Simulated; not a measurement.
## 17O NMR of the central transition in BaCl₂O₈

Cell: a COD entry, ions relaxed with PBE at fixed cell.

Space group Fddd:1 (No. 70); a = 7.2857, b = 11.6880, c = 14.3040 Å.

```csv
site,Wyckoff,site symmetry,x,y,z
Ba,8b,222,0.5000,0.5000,0.5000
Cl,16f,.2.,0.5000,0.8036,0.5000
O7,32h,1,0.4632,0.7275,0.4195
O15,32h,1,0.8419,0.3740,0.5194
```

One atom of each set is listed; the run and its k-mesh use a cell of 22 atoms with edges of 9.24, 8.03, 6.89 Å.

All values are calculated (DFT, PBE, plane waves and PAW, scalar-relativistic, 420 eV cutoff, Γ-centred 4×4×4 k-points, Fermi–Dirac smearing 0.02 eV), not measured.

17O has I = 5/2 and Q = -25.58 mb (Pyykkö 2018); at 14.1 T its Larmor frequency is ν₀ = 81.4 MHz. Only the quadrupole interaction is simulated: positions count from each site's isotropic chemical shift, and shift anisotropy, dipolar and J coupling are left out.

Task: What does the 17O spectrum (static powder) show for each site?

Result: 

```json
{"site": "O7", "first shell": "1 Cl at 1.48 Å; also 2 Ba at 2.89–2.91 Å", "C_Q (MHz)": "-12.3", "η": "0.10", "P_Q (MHz)": "12.3", "δ_QIS (ppm)": "-138", "breadth (kHz)": "63.6"}
{"site": "O15", "first shell": "1 Cl at 1.44 Å; also 1 Ba at 2.91 Å", "C_Q (MHz)": "-11.8", "η": "0.06", "P_Q (MHz)": "11.8", "δ_QIS (ppm)": "-127", "breadth (kHz)": "56.5"}
```

δ_QIS = −(ν_Q²/30ν₀²)[I(I+1) − 3/4](1 + η²/3) × 10⁶ ppm with ν_Q = 3|C_Q|/[2I(2I−1)]; it falls as 1/B₀² in ppm, and the breadth as 1/B₀ in kHz.

At O7 and O15 V_zz points along its bond to Cl (within 1°) in each case.

The run behind this (22 atoms in its input) took 3.5 min on 2 threads of Intel Xeon at 2.5 GHz (Skylake/Cascade Lake), with a peak memory of 0.99 GiB. The command was `dft run input.yaml --threads 2 --pin off --max-ram 5120MiB --backend cpu --events-out ev --progress --plain --runs-dir out`. The host was shared, and the program was a development build.
